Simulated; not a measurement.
**Al₂ZnTe₄: computed property card**

Al2ZnTe4:
```yaml
crystal:
  lattice:
    - [-2.98095, 2.98095, 5.88809]
    - [2.98095, -2.98095, 5.88809]
    - [2.98095, 2.98095, -5.88809]
  atoms:
    - { symbol: Al, position: [0.25000, 0.75000, 0.50000] }
    - { symbol: Al, position: [0.50000, 0.50000, 0.00000] }
    - { symbol: Zn, position: [0.00000, 0.00000, 0.00000] }
    - { symbol: Te, position: [0.63237, 0.13404, 0.03484] }
    - { symbol: Te, position: [0.86596, 0.90081, 0.49833] }
    - { symbol: Te, position: [0.09919, 0.59753, 0.96516] }
    - { symbol: Te, position: [0.40247, 0.36763, 0.50167] }
```

Space group I-4 (No. 82); conventional cell a = 5.9619 Å, b = 5.9619 Å, c = 11.7762 Å, α = 90.00°, β = 90.00°, γ = 90.00°.

Method: DFT-PBEsol with PAW potentials. Geometry: relaxed at this level of theory. Other levels are named where they apply.

Cell and energy:

- Volume per atom = 29.90 Å³
- Density = 5.00 g/cm³
- Formation energy from the elements (no fitted shifts) = -0.41 eV/atom

Electronic structure:

* **Band gap**: 1.56 eV (indirect)
* **Valence-band maximum**: at Γ
* **Conduction-band minimum**: at M
* **Smallest direct gap on the standard path**: 1.69 eV
* **Electron effective mass**: 0.22, 0.40, 0.40 mₑ (principal values)
* **Hole effective mass, band 1 of 2 at the edge**: 0.56 along x, 0.52 along z (mₑ)
* **Hole effective mass, band 2 of 2 at the edge**: 0.14 along x, 0.52 along z (mₑ)
* **Hole effective mass with spin–orbit coupling**: 0.18, 0.18, 0.46 mₑ (principal values)
* **HSE06 gap on the PBEsol cell**: 2.32 eV
* **Gap with spin–orbit coupling**: 1.29 eV

Mechanics:

Bulk modulus (Birch–Murnaghan fit): 34.4 GPa
Pressure derivative B′: 5.2

Dielectric response:

* **Electronic dielectric constant ε∞ (DFPT)**: 8.69 (xx = yy), 8.73 (zz)
* **Born charges (a third of the trace)**: Al +2.39, Zn +2.02, Te -1.70 e

The first step of the workflow began from a Materials Project structure, measured or hypothetical; the Crystallography Open Database files this formula in space group No. 82, but the cells were not matched. Whether it is the stable phase at ambient conditions was not checked. The cell was relaxed with PBEsol under the symmetry of its start; whether a distortion lowers the energy is not shown. The references are the lowest solids computed at this level, not always the standard phases. Scalar-relativistic: spin–orbit coupling is off unless named, which matters more the heavier the elements.

Potentials: the later of the program's two PAW sets.
